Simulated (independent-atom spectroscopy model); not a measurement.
**X-ray reflectivity of Be / MgO**

Model calculation of the specular X-ray reflectivity by Parratt recursion with Névot-Croce roughness and Henke factors; no beam divergence or background; θ is the grazing angle of incidence, not 2θ. Photon energy 17479.3 eV; layers from the top.

| layer | density (g/cm³) | thickness (nm) | roughness of its top (nm) |
| --- | --- | --- | --- |
| Be | 1.7 | 42.3 | 0.9 |
| MgO | 3.58 | substrate | 0.21 |

```csv
θ (°),log₁₀ R
0.06,0.00
0.07,0.00
0.08,0.00
0.09,0.00
0.1,0.00
0.11,0.00
0.12,-0.01
0.13,-0.45
0.14,-1.19
0.15,-1.58
0.16,-1.34
0.17,-1.47
0.18,-2.05
0.19,-2.53
0.2,-2.01
0.21,-1.96
0.22,-2.32
0.23,-3.12
0.24,-2.66
0.25,-2.38
0.26,-2.50
0.27,-3.06
0.28,-3.40
0.29,-2.85
0.3,-2.74
0.31,-3.01
0.32,-3.67
0.33,-3.44
0.34,-3.08
0.35,-3.10
0.36,-3.47
0.37,-3.98
0.38,-3.54
0.39,-3.32
0.4,-3.44
0.41,-3.88
0.42,-4.07
0.43,-3.68
0.44,-3.57
0.45,-3.77
0.46,-4.20
0.47,-4.13
0.48,-3.84
0.49,-3.82
0.5,-4.07
0.51,-4.40
0.52,-4.22
0.53,-4.02
0.54,-4.07
0.55,-4.33
0.56,-4.52
0.57,-4.32
0.58,-4.20
0.59,-4.30
0.6,-4.54
0.61,-4.61
0.62,-4.44
0.63,-4.39
0.64,-4.51
0.65,-4.71
```

The reflectivity stays below one half from 0.13° on. Away from its ends the grid shows 11 minima deeper than 0.02 in log₁₀ R, and log₁₀ R is -4.7 at 0.65°.
